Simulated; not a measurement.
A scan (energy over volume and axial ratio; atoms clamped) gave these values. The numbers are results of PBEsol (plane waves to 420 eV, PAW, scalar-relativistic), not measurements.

* **Shear modulus C′ = (C11 − C12)/2 (fit, atoms clamped)**: 70 GPa

Of these crystals, all scanned alike, which one is it?
(A) CeO₂ (fluorite)
(B) Ni (fcc, Cu type)
(C) hypothetical PbTe (zinc blende)

B, Ni (fcc, Cu type). The others have, for the shear modulus C′ = (C11 − C12)/2: PbTe 1 GPa, CeO2 125 GPa

All were relaxed with their symmetry unable to fall. CeO2 is run without spin polarisation. PbTe was placed on the zincblende prototype; in this space group it isn't among the measured cells at hand, so it is a hypothetical phase, unless it forms under other conditions; the measured ambient cells at hand have space group No. 225. Relaxed Ni ends ferromagnetic. Spin-orbit coupling is left out. This is nickel's known magnetic order. The 4f shell of CeO2 is formally empty, so a run without spin polarisation suits it. With partly filled bands, as in Ni, the response to shear is sensitive to the k mesh, so small differences along c/a are uncertain.

(A scan under strain: stresses follow from slopes of the energy per volume, elastic moduli from its curvatures.)
